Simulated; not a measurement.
Structure relaxation, CoSn$_{3}$

The relaxed structure here is a generated cell of CoSn3: the first start was made by placing the elements on the sites of a structure type, and the end was not matched to a known phase here, so it may be hypothetical.

The start is a generated cell, CoSn3 built in the AFLOW prototype AB3_cP4_221_a_c (L1_2, as in Cu3Au). The cell and all atomic positions are relaxed at zero pressure with PBEsol (plane waves to 420 eV, PAW, scalar-relativistic). The first steps use a coarse 8×8×8 k-mesh.

The start:
```yaml
crystal:
  lattice:
    - [4.35641, 0.00000, 0.00000]
    - [0.00000, 4.35641, 0.00000]
    - [0.00000, 0.00000, 4.35641]
  atoms:
    - { symbol: Sn, position: [0.00000, 0.50000, 0.50000] }
    - { symbol: Sn, position: [0.50000, 0.50000, 0.00000] }
    - { symbol: Sn, position: [0.50000, 0.00000, 0.50000] }
    - { symbol: Co, position: [0.00000, 0.00000, 0.00000] }
```
Spin-polarised start, with parallel moments on Co.

```yaml
initial_pressure: "+2.1 GPa (positive: the cell is compressed)"
volume_change: +3.0 %, from 20.67 to 21.28 Å³/atom
Shortest distances (start → end): "The closest pairs of elements (up to four, under 3.6 Å), start → end: Sn–Sn 3.08 → 3.11 Å; Co–Sn 3.08 → 3.11 Å"
band_gap_at_the_end: no gap (metallic)
optimiser_moves: 5
```

Final values are on a 11×11×11 k-mesh of the relaxed cell. Spin state reached: ferromagnetic (net 0.31 μB/atom), from parallel starting moments; other spin orders were not run from this start.

The run could not lose the symmetry of its start: the end is stationary, and may be a saddle point rather than a minimum.

All atoms sit on sites fixed by symmetry, so only the cell could relax.
